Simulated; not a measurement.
Two states of CoCl2

```
CELL_PARAMETERS angstrom
5.81315 0.00000 0.00000
0.00000 5.81315 0.00000
0.00000 0.00000 3.82129
ATOMIC_POSITIONS crystal
Co 0.00000 0.00000 0.00000
Co 0.50000 0.50000 0.50000
Cl 0.30400 0.30400 0.00000
Cl 0.69600 0.69600 0.00000
Cl 0.80400 0.19600 0.50000
Cl 0.19600 0.80400 0.50000
```

Method: r2SCAN; PAW, plane waves to 500 eV, 4×4×6 Γ-centred mesh, fermi-dirac occupations (width 0.0146 eV), atoms fixed.

State A: Co1 up, Co2 down (collinear spin). State B: Co1 up, Co2 up (collinear spin).

Q: Compare the two self-consistent states.

A: State A is lower by 10.6 meV an atom at zero smearing.

```csv
state,free energy (meV/atom),largest moment in a small sphere (μB),net moment (μB/cell),gap on mesh (eV),pressure (GPa),largest force (eV/Å)
A,0.0,2.62,0.00,1.57,-4.3,0.11
B,10.6,2.66,6.00,1.41,-4.1,0.10
```

Origin: a known structure type with other elements, at an estimated volume, so it need not be a known compound. Caveats: gaps of Fe, Co and Ni magnets come out low on these datasets.

Timing: of two timed runs behind this (inputs of 6 atoms), the shorter took 1.7 min of wall time and the longer 2.5 min, on one thread of Arm Neoverse V1. The hosts were shared with other jobs. The program was a development build.
